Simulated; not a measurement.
Be:
```xyz
1
Lattice="2.1292 0.0000 0.0000 -1.0646 1.8439 0.0000 0.0000 0.0000 26.0000" Properties=species:S:1:pos:R:3 pbc="T T F"
Be     0.0000     0.0000    13.0000
```
The layer is periodic in x and y and isolated along z.

In-plane strain on the PBE-relaxed layer, atoms relaxed; plane-wave PAW PBE. Strained cells keep their symmetry and size, so buckling under compression is not allowed; words on stability below refer to the unstrained layer.

```
strain x / y (%)  ΔE (meV/atom)  tension xx (N/m)  tension yy (N/m)  work function (eV)
----------------  -------------  ----------------  ----------------  ------------------
-4 / -4                    40.1             -4.47             -4.47                4.95
-2 / -2                     9.5             -2.04             -2.04                4.89
-1 / 0                      1.1             -0.88             -0.07                4.85
0 / 0                       0.0              0.00              0.00                4.83
1 / 0                       1.0              0.81              0.08                4.81
2 / 2                       8.7              1.69              1.69                4.76
4 / 4                      33.0              3.09              3.09                4.70
```

Space group P6/mmm (flat triangular-type). The layer was typed in or built on a layer type; whether it exists free-standing was not checked. It is flat by the symmetry kept. The PBE relaxation kept the symmetry of its start; its stability against distortions is not shown here.

Potentials: the later of the program's two PAW sets.
